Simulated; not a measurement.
CuI (P-6m2), relaxed and computed with several functionals (plane waves, PAW). Much of their spread follows the volume that each gives.

```
functional  V (Å³/atom)  B₀ by P(V) fit (GPa)
----------  -----------  --------------------
r²SCAN            24.78                     ?
PBE               24.92                  36.9
PBEsol            22.93                  49.9
HSE06             25.51                  36.9
```

Question: Fit a straight line to ln B₀ against ln V and predict the withheld value.

Answer: Least squares on the 3 shown rows: ln B₀ = -3.04 × ln V + (13.424), with a scatter of 3.0 %. For r²SCAN this gives 39.1. The run itself gave 41.5, a miss of 5.8 % of that. With two parameters fitted to three points, the scatter understates the line's uncertainty, so this miss alone doesn't show that r²SCAN departs from the trend.

Constructed cells (a structure type filled with these elements, in neither database checked): CuI, P-6m2 (Cu on 1a, I on 1f). Not the usual ambient phase: CuI, P-6m2 (Cu on 1a, I on 1f). Unstable at this level: CuI, P-6m2 (Cu on 1a, I on 1f) with PBEsol. All cells were relaxed under the symmetry of their starts (and spin orders); stability against distortions was not tested throughout. Rows with no word on spin ran without spin polarisation. Spin–orbit coupling is left out wherever it is not named.

Potentials: the later of the program's two PAW sets.

The program is a plane-wave DFT code.
